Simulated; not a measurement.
CmAg, relaxed from a CsCl-type start to space group P4/mmm (read at 0.02 Å)

Computed with an electronic-structure code (plane waves, PAW, 420 eV cutoff): PBE+U (U_eff = 4 eV on Cm 5f), scalar-relativistic, collinear spin, 8×8×4 k-mesh, Gaussian smearing of 0.05 eV; PAW files: the program's generated set soft_2.

```yaml
crystal:
  lattice:
    - [3.65553, 0.00000, 0.00000]
    - [0.00000, 3.74883, 3.74883]
    - [0.00000, 0.00000, 7.49767]
  atoms:
    - { symbol: Cm, position: [0.00000, 0.00000, 0.00000] }
    - { symbol: Ag, position: [0.50000, 0.50000, 0.00000] }
    - { symbol: Cm, position: [0.00000, 0.00000, 0.50000] }
    - { symbol: Ag, position: [0.50000, 0.50000, 0.50000] }
```

This is a trial structure made by placing the elements on a prototype's sites, so it needn't be the stable form.

Magnetic state: antiferromagnetic, site spin moments Cm 7.10, -7.10 μB.

Task: Which orbitals carry the states at the Fermi level, and how many states are there?

Result: Within 0.1 eV of it: Cm 6d 82 % (shares among the projected shells; no valence p shell of Cm is among them). The density of states at the Fermi level is about 2.3 states/eV per cell, averaged over 0.3 eV.

Density of states (tetrahedra, averaged over 0.4 eV; states/eV per cell of 4 atoms; energy in eV from the Fermi level; projections on Löwdin-orthogonalised atomic orbitals, summed over sites):

| E | total | Cm 5f up | Cm 5f down | Ag 4d up | Ag 4d down | Cm 6d up |
| --- | --- | --- | --- | --- | --- | --- |
| -5.65 | 4.0 | 1.7 | 1.7 | 0.1 | 0.1 | 0.0 |
| -5.25 | 10.0 | 0.3 | 0.3 | 3.8 | 3.8 | 0.4 |
| -4.85 | 30.1 | 0.6 | 0.6 | 13.6 | 13.6 | 0.6 |
| -4.45 | 10.6 | 0.2 | 0.2 | 4.9 | 4.9 | 0.1 |
| -4.05 | 1.0 | 0.0 | 0.0 | 0.2 | 0.2 | 0.1 |
| -3.65 | 1.0 | 0.0 | 0.0 | 0.1 | 0.1 | 0.1 |
| -3.25 | 1.3 | 0.0 | 0.0 | 0.1 | 0.1 | 0.2 |
| -2.85 | 1.7 | 0.0 | 0.0 | 0.1 | 0.1 | 0.3 |
| -2.45 | 2.8 | 0.0 | 0.0 | 0.2 | 0.2 | 0.7 |
| -2.05 | 1.0 | 0.0 | 0.0 | 0.0 | 0.0 | 0.2 |
| -1.65 | 0.9 | 0.0 | 0.0 | 0.0 | 0.0 | 0.2 |
| -1.25 | 1.8 | 0.0 | 0.0 | 0.1 | 0.1 | 0.5 |
| -0.85 | 3.0 | 0.0 | 0.0 | 0.1 | 0.1 | 1.0 |
| -0.45 | 2.8 | 0.0 | 0.0 | 0.1 | 0.1 | 1.0 |
| -0.05 | 2.3 | 0.0 | 0.0 | 0.1 | 0.1 | 0.8 |
| 0.35 | 4.1 | 0.0 | 0.0 | 0.1 | 0.1 | 1.7 |
| 0.75 | 4.1 | 0.1 | 0.1 | 0.1 | 0.1 | 1.6 |
| 1.15 | 2.8 | 0.2 | 0.2 | 0.0 | 0.0 | 0.9 |
| 1.55 | 5.1 | 0.8 | 0.8 | 0.1 | 0.1 | 1.3 |
| 1.95 | 19.5 | 8.1 | 8.1 | 0.1 | 0.1 | 1.2 |
| 2.35 | 15.6 | 6.4 | 6.4 | 0.0 | 0.0 | 1.1 |
| 2.75 | 5.2 | 0.9 | 0.9 | 0.0 | 0.0 | 1.3 |
| 3.15 | 3.4 | 0.2 | 0.2 | 0.0 | 0.0 | 1.1 |
| 3.55 | 3.6 | 0.1 | 0.1 | 0.1 | 0.1 | 1.2 |
| 3.95 | 3.0 | 0.1 | 0.1 | 0.0 | 0.0 | 1.1 |
| 4.35 | 3.2 | 0.1 | 0.1 | 0.0 | 0.0 | 1.2 |
| 4.75 | 2.8 | 0.0 | 0.0 | 0.0 | 0.0 | 0.9 |
| 5.15 | 1.3 | 0.0 | 0.0 | 0.0 | 0.0 | 0.4 |

No spin–orbit coupling, a notable omission for heavy elements. The run wasn't fully tested for a lower electronic state. Site moments are of spin, integrated over atomic spheres.

Cost: the run behind this (4 atoms in its input, 2 SCF iterations) took 3 min of wall time on 2 threads (processor not recorded). Launch command: `dft run input.yaml --threads 2 --pin off --max-ram 2662MiB --backend cpu --events-out ev --progress --plain --runs-dir out`. The program was a development build.
